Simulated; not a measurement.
Pd:
```xyz
4
Lattice="2.7594 0.0000 0.0000 -1.3797 2.3897 0.0000 0.0000 0.0000 9.0970" Properties=species:S:1:pos:R:3 pbc="T T T"
Pd     0.0000     0.0000     0.0000
Pd     0.0000     0.0000     4.5485
Pd     0.0000     1.5931     2.2743
Pd     1.3797     0.7966     6.8228
```
The run started spin-polarised and ended ferromagnetic.

Relaxed with r²SCAN. Special points in fractions of this cell's reciprocal vectors: Γ (0.000, 0.000, 0.000); M (0.500, 0.000, 0.000); K (0.333, 0.333, 0.000); A (0.000, 0.000, 0.500); L (0.500, 0.000, 0.500); H (0.333, 0.333, 0.500).

List the band energies nearest the Fermi level at these points for r²SCAN (plane waves, PAW).

In eV from the Fermi level; about four levels below and three above (degenerate sets whole), none deeper than 8.9 eV; … stands for higher levels left out; points with the same levels are listed once.

```csv
k,below,above
Γ ↑,-1.02 -1.02 -0.46 -0.46,1.23 7.21 …
M ↑,-0.28 -0.19 -0.17 -0.17,1.72 2.70 3.83
K ↑,-0.84 -0.76 -0.76 -0.53,6.21 6.21 6.32
A ↑,-0.70 -0.70 -0.70 -0.70,…
L ↑,-0.33 -0.33 -0.19 -0.19,2.59 2.59 4.03 4.03
H ↑,-0.68 -0.68 -0.53 -0.53,6.52 6.52 6.64 6.64
Γ ↓,-0.61 -0.61 -0.01 -0.01,1.17 7.51 …
M ↓,-2.22 -1.92 -1.52 -1.50,0.01 0.15 0.16
K ↓,-0.31 -0.14 -0.14 -0.03,6.37 6.37 6.50
A ↓,-0.27 -0.27 -0.27 -0.27,…
L ↓,-0.88 -0.88 -0.44 -0.44,0.18 0.18 0.36 0.36
H ↓,-1.20 -1.20 -0.17 -0.17,0.05 0.05 6.64 6.64
```

Space group P6_3/mmc (dhcp (α-La type)). The first step of the workflow began from a Materials Project structure, measured or hypothetical; the Crystallography Open Database copy checked does not list it. It is not the phase usual at ambient conditions (space group No. 225). The r²SCAN relaxation kept the symmetry of its start; whether a distortion lowers the energy is not shown. Magnetic state: ferromagnetic, the only order run, not a proven ground state. Other orbital occupations within this spin state were not tried. Scalar-relativistic: spin–orbit coupling is off unless named, which matters more the heavier the elements.

Potentials: the later of the program's two PAW sets.
